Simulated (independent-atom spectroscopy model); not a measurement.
X-ray reflectivity of ZrN / Pd / Al₂O₃

Model calculation of the specular X-ray reflectivity by Parratt recursion with Névot-Croce roughness and Henke factors; no beam divergence or background; θ is the grazing angle of incidence, not 2θ. Photon energy 8047.8 eV; layers from the top.

| layer | density (g/cm³) | thickness (nm) | roughness of its top (nm) |
| --- | --- | --- | --- |
| ZrN | 6.61 | 3.68 | 0.22 |
| Pd | 11.28 | 35.9 | 0.26 |
| Al₂O₃ | 3.95 | substrate | 0.74 |

(θ (°), log₁₀ R): (0.070, -0.01), (0.090, -0.01), (0.110, -0.01), (0.130, -0.02), (0.150, -0.02), (0.170, -0.02), (0.190, -0.03), (0.210, -0.03), (0.230, -0.03), (0.250, -0.04), (0.270, -0.04), (0.290, -0.05), (0.310, -0.06), (0.330, -0.07), (0.350, -0.08), (0.370, -0.10), (0.390, -0.12), (0.410, -0.16), (0.430, -0.22), (0.450, -0.38), (0.470, -0.67), (0.490, -0.91), (0.510, -1.34), (0.530, -1.32), (0.550, -1.56), (0.570, -2.28), (0.590, -2.02), (0.610, -1.97), (0.630, -2.53), (0.650, -4.04), (0.670, -2.66), (0.690, -2.69), (0.710, -3.31), (0.730, -3.05), (0.750, -2.73), (0.770, -2.97), (0.790, -4.82), (0.810, -3.08), (0.830, -2.60), (0.850, -2.60), (0.870, -2.99), (0.890, -3.45), (0.910, -2.82), (0.930, -2.53), (0.950, -2.57), (0.970, -2.87), (0.990, -3.14), (1.010, -2.81), (1.030, -2.58), (1.050, -2.59)

The reflectivity stays below one half from 0.45° on. Away from its ends the grid shows 7 minima deeper than 0.02 in log₁₀ R, and log₁₀ R is -2.6 at 1.05°.
